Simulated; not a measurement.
### Question
Each is relaxed and computed with r²SCAN in a plane-wave PAW code. Which is the only metal?
(A) SiC, 6H polytype
(B) SiC3, P-4m2 (C on 1a, C on 2g, Si on 1c)
(C) WC, CsCl type
(D) SiCO4, I-4 (Si on 2a, C on 2c, O on 8g)

### Answer
C, WC, CsCl type. WC: metal; SiC: gap 2.38 eV (indirect); SiCO4: gap 7.90 eV (indirect); SiC3: gap 1.64 eV (indirect). Constructed cells (a structure type filled with these elements, in neither database checked): WC, CsCl type. Typed or built starts, not in the databases checked: SiCO4, I-4 (Si on 2a, C on 2c, O on 8g); SiC3, P-4m2 (C on 1a, C on 2g, Si on 1c). Not the usual ambient phase: WC, CsCl type. All cells were relaxed under the symmetry of their starts (and spin orders); stability against distortions was not tested throughout. Rows with no word on spin ran without spin polarisation. Scalar-relativistic: spin–orbit coupling is off unless named, which matters more the heavier the elements.

Potentials: the earlier of the program's two PAW sets.
